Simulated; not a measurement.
AgI (rock salt), relaxed with LDA (plane waves, PAW): a = b = c = 5.8997 Å, α = β = γ = 90.00°.

```
Quantity              Result
--------------------  ------
gap (eV)                0.16
B₀ by P(V) fit (GPa)    55.8
```

Q: The same phase is relaxed and computed with HSE06 in the same code. What are the cell and these values now?

A: a = 6.154 Å, b = 6.154 Å, c = 6.154 Å, α = 90.00°, β = 90.00°, γ = 90.00°.

- gap (eV): 1.86
- B₀ by P(V) fit (GPa): 34.3

Not the usual ambient phase: AgI, rock salt. All cells were relaxed under the symmetry of their starts (and spin orders); stability against distortions was not tested throughout. Rows with no word on spin ran without spin polarisation. Spin–orbit coupling is left out wherever it is not named.

Potentials: the later of the program's two PAW sets.

The program is a plane-wave DFT code.
